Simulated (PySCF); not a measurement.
A molecule has these computed properties:

- dipole moment (PBE/def2-TZVPD, PySCF; gas phase, geometry PBE0-D3(BJ)/def2-TZVP) = 1.16 D
- orbital gap (PBE0/def2-TZVPD, PySCF; gas phase, geometry PBE0-D3(BJ)/def2-TZVP) = 4.15 eV
- highest occupied level (PBE/def2-TZVPD, PySCF; gas phase, geometry PBE0-D3(BJ)/def2-TZVP) = -6.19 eV
- orbital gap (HF/def2-TZVPD, PySCF; gas phase, geometry PBE0-D3(BJ)/def2-TZVP) = 11.66 eV
- dipole moment (r2SCAN/def2-TZVPD, PySCF; gas phase, geometry PBE0-D3(BJ)/def2-TZVP) = 1.14 D
- mean static polarisability (PBE/def2-TZVPD, PySCF; gas phase, geometry PBE0-D3(BJ)/def2-TZVP) = 45.6 bohr³
- mean static polarisability (PBE0/def2-TZVPD, PySCF; gas phase, geometry PBE0-D3(BJ)/def2-TZVP) = 43.5 bohr³
- highest occupied level (r2SCAN/def2-TZVPD, PySCF; gas phase, geometry PBE0-D3(BJ)/def2-TZVP) = -6.48 eV
- dipole moment (PBE0/def2-TZVPD, PySCF; gas phase, geometry PBE0-D3(BJ)/def2-TZVP) = 1.13 D

Task: To which candidate do these values belong?
A. C2H5N (SMILES C=NC)
B. C2H6In+ (SMILES [CH3][In+][CH3])
C. CCl2 (SMILES Cl[C]Cl)
D. C2H2Cl2+ (radical cation of SMILES Cl/C=C/Cl, multiplicity 2)

Result: C, CCl2 (SMILES Cl[C]Cl). The others differ: C2H5N (SMILES C=NC) has dipole moment 1.40 D (PBE/def2-TZVPD, PySCF) and mean static polarisability 37.7 bohr³ (PBE/def2-TZVPD, PySCF); C2H2Cl2+ (radical cation of SMILES Cl/C=C/Cl, multiplicity 2) has mean static polarisability 54.6 bohr³ (PBE0/def2-TZVPD, PySCF; gas phase, geometry PBE0-D3(BJ)/def2-SVP) and mean static polarisability 55.1 bohr³ (PBE/def2-TZVPD, PySCF; gas phase, geometry r2SCAN-D4/def2-SVP); C2H6In+ (SMILES [CH3][In+][CH3]) has highest occupied level -12.27 eV (PBE/def2-TZVPD, PySCF; gas phase, geometry B3LYP-D3(BJ)/def2-SVP) and mean static polarisability 57.1 bohr³ (PBE/def2-TZVPD, PySCF; gas phase, geometry B3LYP-D3(BJ)/def2-SVP).
